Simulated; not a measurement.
**SnBrF (Ama2) at 2 levels of theory**

One geometry, relaxed with PBE; plane waves with PAW potentials, scalar-relativistic. No spin polarisation. Gaps are the least over mesh and band path; pressure is positive in compression, and isn't given for hybrids.

```cif
data_structure
_symmetry_space_group_name_H-M 'Ama2'
_symmetry_Int_Tables_number 40
_cell_length_a 8.4337
_cell_length_b 7.3376
_cell_length_c 5.2618
_cell_angle_alpha 90.000
_cell_angle_beta 90.000
_cell_angle_gamma 90.000
_cell_volume 325.61
loop_
_atom_site_label
_atom_site_type_symbol
_atom_site_symmetry_multiplicity
_atom_site_Wyckoff_symbol
_atom_site_fract_x
_atom_site_fract_y
_atom_site_fract_z
_atom_site_occupancy
Sn1 Sn 4 b 0.25000 0.18196 0.29490 1
Br1 Br 4 a 0.50000 0.00000 0.59494 1
F1 F 4 b 0.75000 0.64649 0.61211 1
```

```
level  cutoff (eV)  k mesh  gap (eV)  pressure (GPa)
  PBE          420   4×6×6      2.78             0.0
```

Question: What comes out on the same cell with HSE06?

Answer:
```json
{"level": "HSE06", "cutoff (eV)": "420", "k mesh": "2×4×4", "gap (eV)": "3.62", "pressure (GPa)": "-"}
```

The cell holds layers, chains or molecules and no dispersion correction was added, so their binding is poorly described.

The cell was found from a structure generator's guess, not taken from experiment.

Wall-clock times with 6 atoms in the input, where recorded: PBE cell relaxation, 23 s; PBE single point, 92 s; HSE06 single point, 9.4 min. They ran on 4 threads of Arm Neoverse N1. The times give a sense of scale, and aren't a controlled comparison. The hosts were shared, and the program was a development build.
